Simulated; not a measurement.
# Zone-centre phonons of Pt₃Rh: input and output

Theory: DFT PBEsol, scalar-relativistic, plane waves, PAW.

Launched with:
```bash
dft run input.yaml --threads 1 --pin off --max-ram 3072MiB --backend cpu --events-out ev --progress --plain --runs-dir out
```

Input (bare energies are in eV):
```yaml
crystal:
  lattice:
    - [3.8878925525, 0.0, 0.0]
    - [0.0, 3.8878925525, 0.0]
    - [0.0, 0.0, 3.8878925525]
  atoms:
    - { symbol: Rh, position: [0.5, 0.5, 0.5] }
    - { symbol: Pt, position: [0.5, 0.0, 0.0] }
    - { symbol: Pt, position: [0.0, 0.5, 0.0] }
    - { symbol: Pt, position: [0.0, 0.0, 0.5] }
basis:
  ecutwfc: 420
kpoints:
  mp_grid: { grid: [12, 12, 12] }
hamiltonian:
  xc: pbesol
scf:
  occupations: { method: fermi_dirac, width: 0.15 }
output:
  eigenvalues: true
phonons:
  method: dfpt
  eigenvectors: true
```

The end of the output:
```
--- Phonons (Γ-DFPT): 3 representative perturbations + reference, on 343 of 1728 k-points (Σ response iterations 21) ---
  k mesh reduced under 8 symmetry operations, with k and −k counted as one. Each operation leaves every solved displacement unchanged or reverses it
  ASR residual: 2.906e-4 → 0.000e0 eV/Å²; symmetrization residual: 3.098e-4 eV/Å²
  ASR residual per site (eV/Å²): 1.84e-4 2.91e-4 2.91e-4 2.91e-4
  Γ frequencies (cm⁻¹): 0.00 0.00 0.00 130.49 130.49 130.49 155.28 155.28 155.28 207.63 207.63 207.63
  non-analytic LO–TO correction: not included (Born effective charges unavailable; polar crystals: no LO–TO splitting at Γ)
```

It took 7.4 min on 1 thread of Intel(R) Xeon(R) Platinum 8375C CPU @ 2.90GHz (Ice Lake), with other jobs on the host, peak memory 2 GiB.

In a metal, frequencies and elastic constants depend on the k mesh and the smearing, soft modes and shear constants most. Spin–orbit coupling is left out, which can shift energies with elements as heavy as these.